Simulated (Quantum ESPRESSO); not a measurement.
K2LiAlH6, space group I4/mmm (No. 139):

```
AlK2LiH6
1.0
    0.00000     3.86095     3.91915
    3.86095     0.00000     3.91915
    3.86095     3.86095     0.00000
K Li Al H
2 1 1 6
Direct
  0.75000   0.75000   0.75000
  0.25000   0.25000   0.25000
  0.50000   0.50000   0.50000
  0.00000   0.00000   0.00000
  0.76928   0.23072   0.23072
  0.23072   0.76928   0.76928
  0.23072   0.76928   0.23072
  0.76928   0.23072   0.76928
  0.22774   0.22774   0.77226
  0.77226   0.77226   0.22774
```
The cell was made here from a computed Materials Project entry: strained by +1 % along the cube axis and by -0.5 % across it, atoms relaxed (PBE without dispersion, pw.x of a modified build of Quantum ESPRESSO, symmetry kept). The parent is K2LiAlH6 in Fm-3m; whether this form has been observed was not checked. Stability against distortions was not tested.

| site | Wyckoff letter | site symmetry |
|---|---|---|
| K | d | -4m2 |
| Li | b | 4/mmm |
| Al | a | 4/mmm |
| H1 | h | m2m |
| H2 | e | 4mm |

Cores are frozen. Against all-electron runs on small test molecules, this scheme's |Vzz| missed by −3 to +1 % on H.

Q: Where does symmetry force the field gradient to vanish or to be axial, and what does a PBE PAW density (pw.x of Quantum ESPRESSO, JTH datasets) with the all-electron reconstruction of Petrilli and co-workers give?

A: 
| site | by symmetry | Vzz (a.u.) | η_Q |
|---|---|---|---|
| K | axial, η = 0 (an axis of order 3 or more) | under 0.02 | – |
| Li | axial, η = 0 (an axis of order 3 or more) | under 0.02 | – |
| Al | axial, η = 0 (an axis of order 3 or more) | under 0.02 | – |
| H1 | η is free | 0.059 | 0.01 |
| H2 | axial, η = 0 (an axis of order 3 or more) | 0.056 | 0.00 |
